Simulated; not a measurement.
Total density of states per atom from plane-wave PAW PBEsol, in 0.25 eV bins, energy from the Fermi level:

```
E (eV) | states/eV/atom
    -7.85 | #### 0.35
    -7.60 | #### 0.33
    -7.35 | #### 0.33
    -7.10 | ##### 0.39
    -6.85 | ##### 0.39
    -6.60 | ##### 0.43
    -6.35 | ##### 0.40
    -6.10 | ### 0.26
    -5.85 | ## 0.17
    -5.60 | ### 0.25
    -5.35 | ## 0.16
    -5.10 | ## 0.16
    -4.85 | ### 0.21
    -4.60 | ### 0.24
    -4.35 | ##### 0.40
    -4.10 | ###### 0.52
    -3.85 | ####### 0.62
    -3.60 | ########### 0.93
    -3.35 | ############## 1.19
    -3.10 | ################ 1.32
    -2.85 | #################### 1.70
    -2.60 | ############## 1.20
    -2.35 | ########### 0.89
    -2.10 | ########## 0.82
    -1.85 | ########### 0.93
    -1.60 | ################### 1.59
    -1.35 | ############# 1.11
    -1.10 | ############# 1.07
    -0.85 | ################### 1.55
    -0.60 | ################ 1.33
    -0.35 | ########### 0.90
    -0.10 | ############ 1.01
     0.15 | ########## 0.81
     0.40 | ########### 0.94
     0.65 | ############# 1.11
     0.90 | ##################### 1.74
     1.15 | ############################## 2.50
     1.40 | #################### 1.70
     1.65 | ############## 1.15
     1.90 | ########### 0.95
     2.15 | ###### 0.46
     2.40 | ### 0.21
     2.65 | ## 0.20
     2.90 | ## 0.14
     3.15 | # 0.10
     3.40 | ## 0.13
     3.65 | ## 0.17
     3.90 | ## 0.17
     4.15 | ### 0.21
     4.40 | ###### 0.52
     4.65 | ####### 0.57
```

### Question
Which compound is it?
A) TaNO, P2_1/c (Ta on 4e, N on 4e, O on 4e)
B) Mn4N, Pm-3m (Mn on 1a, Mn on 3c, N on 1b)
C) NbN, NiAs type
D) HfN, CsCl type

### Answer
B, Mn4N, Pm-3m (Mn on 1a, Mn on 3c, N on 1b). Within 0.5 eV of the Fermi level: Mn 3d 96 %. Projections are on Löwdin-orthogonalised atomic valence shells; empty p or d shells of many metals are not among them.

The workflow started from a Materials Project entry (that database holds measured and hypothetical structures alike); the Crystallography Open Database copy checked does not list it. Its standing as an ambient phase is unchecked. The cell was relaxed with PBEsol under the symmetry of its start, as lowered by the spin order; whether a distortion lowers the energy is not shown. The final state is ferrimagnetic, chosen from 5 collinear starts compared on coarse meshes (ties went to the first, and starts can fall back to one state), not a proven ground state. The volume lies over 15 % below that of the usual cell of this phase: another minimum, or an error of the functional. No Hubbard U is applied.

Potentials: the later of the program's two PAW sets.
